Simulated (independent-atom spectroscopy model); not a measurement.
## La₃SbO₃: X-ray fluorescence

Material: La₃SbO₃, density 6.317 g/cm³ (from a cell in the Crystallography Open Database). Calculated with the Sherman equation for a thick sample under monochromatic light: primary fluorescence only, ideal detector. Only a fixed set of main lines is modelled (Kα, Kβ; from Sc Lℓ, Lη, Lα, Lβ1-4,6,15, Lγ1-3; from Gd Mα and Mβ, which are rough), and Siegbahn partners within 80 eV are merged at their weighted mean. Lines under 1 keV or 0.3 % are left out.

Input settings:

```yaml
task: "xrf"
elements: ["La", "Sb", "O"]
counts: [3, 1, 3]
density: 6.317   # g/cm^3
photon_energy: 59.54   # keV
incidence_angle: 45   # deg
take_off_angle: 45   # deg
```

Conditions: 59.54 keV photons, incidence 45°, take-off 45° from the surface.

```tsv
energy (keV)	assignment	relative intensity	depth (μm)
4.649	La Lα1,2	0.58	2.6
5.042	La Lβ1	0.35	3.0
26.111	Sb Kα2	11.4	53
26.359	Sb Kα1	21.5	54
29.710	Sb Kβ1,3	7.3	65
30.393	Sb Kβ2	1.5	67
33.034	La Kα2	53.4	54
33.442	La Kα1	100.0	55
37.720	La Kβ3	12.1	66
37.801	La Kβ1	23.5	66
38.728	La Kβ2	7.9	68
```

The depth is the 1/e sampling depth of each line in this geometry.

No peak is listed for O: its lines are not excited, lie outside the range or fall under the cut.
